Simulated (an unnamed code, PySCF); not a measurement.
A molecule has these computed properties:

| Quantity | Result |
|---|---|
| dipole moment (PBE/def2-TZVPD, PySCF; gas phase, geometry B3LYP-D3(BJ)/def2-SVP) | 2.38 D |
| highest occupied level (PBE/def2-TZVPD, PySCF; gas phase, geometry ωB97X-D3(BJ)/def2-SVP) | -8.58 eV |
| mean static polarisability (PBE/def2-TZVPD, PySCF; gas phase, geometry B3LYP-D3(BJ)/def2-SVP) | 32.1 bohr³ |
| highest occupied level (B3LYP/def2-TZVPD, PySCF; gas phase, geometry ωB97X-D3(BJ)/def2-SVP) | -9.84 eV |
| mean static polarisability (B3LYP/def2-TZVPD, PySCF; gas phase, geometry B3LYP-D3(BJ)/def2-SVP) | 30.6 bohr³ |
| mean static polarisability (PBE/def2-TZVPD, PySCF; gas phase, geometry ωB97X-D3(BJ)/def2-SVP) | 31.8 bohr³ |
| mean static polarisability (B3LYP/def2-TZVPD, PySCF; gas phase, geometry ωB97X-D3(BJ)/def2-SVP) | 30.4 bohr³ |
| atomisation energy De (RI-MP2/CBS(aug-cc-pVTZ,aug-cc-pVQZ)+[CCSD(T)-MP2]/aug-cc-pVTZ, the unnamed code; geometry B3LYP-D3(BJ)/def2-TZVP (unnamed code). Frozen core, no spin-orbit coupling) | 1369.4 kJ/mol |
| dipole moment (B3LYP/def2-TZVPD, PySCF; gas phase, geometry ωB97X-D3(BJ)/def2-SVP) | 2.56 D |

Identify it.
A. AsF3 (SMILES F[As](F)F)
B. HF2GaSe (SMILES [F][Ga]([F])[SeH])
C. H5AlAs2 (SMILES [AsH2][AlH][AsH2])
D. As2 (SMILES [As]#[As])

A, AsF3 (SMILES F[As](F)F). The others differ: As2 (SMILES [As]#[As]) has dipole moment 0.00 D (PBE/def2-TZVPD, PySCF; gas phase, geometry PBE-D3(BJ)/def2-TZVP) and highest occupied level -6.50 eV (PBE/def2-TZVPD, PySCF; gas phase, geometry PBE-D3(BJ)/def2-TZVP); HF2GaSe (SMILES [F][Ga]([F])[SeH]) has highest occupied level -7.95 eV (B3LYP/def2-TZVPD, PySCF; gas phase, geometry B3LYP-D3(BJ)/def2-SVP) and highest occupied level -7.01 eV (PBE/def2-TZVPD, PySCF; gas phase, geometry B3LYP-D3(BJ)/def2-SVP); H5AlAs2 (SMILES [AsH2][AlH][AsH2]) has highest occupied level -6.70 eV (B3LYP/def2-TZVPD, PySCF; gas phase, geometry B3LYP-D3(BJ)/def2-SVP) and highest occupied level -5.95 eV (PBE/def2-TZVPD, PySCF; gas phase, geometry B3LYP-D3(BJ)/def2-SVP).

The unnamed code is a quantum-chemistry and plane-wave program.
